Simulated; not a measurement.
Relaxed YN (rock salt):

```xyz
4
Lattice="0.0000 4.8957 4.8957 2.4478 0.0000 2.4478 2.4478 2.4478 0.0000" Properties=species:S:1:pos:R:3 pbc="T T T"
N      0.0000     0.0000     0.0000
N      0.0000     2.4478     2.4478
Y      2.4478     2.4478     2.4478
Y      2.4478     4.8957     4.8957
```

The atoms are displaced by Q × the pattern below (from a DFPT mode at L = (0.5, 0.0, 0.0), largest move 1; Q in Å), at fixed cell. It is one choice among 2 degenerate patterns. (q is in reciprocal vectors of the primitive cell; the cell shown is doubled to hold the pattern.)

| atom | x | y | z |
|---|---|---|---|
| Y3 | -0.285 | 0.520 | -0.805 |
| Y4 | 0.285 | -0.520 | 0.805 |

Atoms not listed stay in place.

The numbers are results of r2SCAN (plane waves to 500 eV, PAW, scalar-relativistic), not measurements. k mesh 6×12×12 (Γ-centred), Fermi-Dirac smearing 0.05 eV. E stands for the smeared free energy. YN is run without spin polarisation. YN was relaxed with its symmetry unable to fall. ΔE is measured from the undisplaced structure.

```
Q (Å)   ΔE (eV/cell)
------  ------------
-0.100        0.0616
-0.067        0.0273
-0.033        0.0068
0.000         0.0000
0.033         0.0068
0.067         0.0273
0.100         0.0616
```

### Question
Which DFPT wavenumber at L = (0.5, 0.0, 0.0) belongs to this mode?
A) 137 cm⁻¹
B) 381 cm⁻¹
C) 569 cm⁻¹
D) 311 cm⁻¹

### Answer
A, 137 cm⁻¹. The curvature of the scan gives 137 cm⁻¹

(A displaced cell: forces are minus the slopes of the energy, force constants its curvatures, and phonons follow from these.)
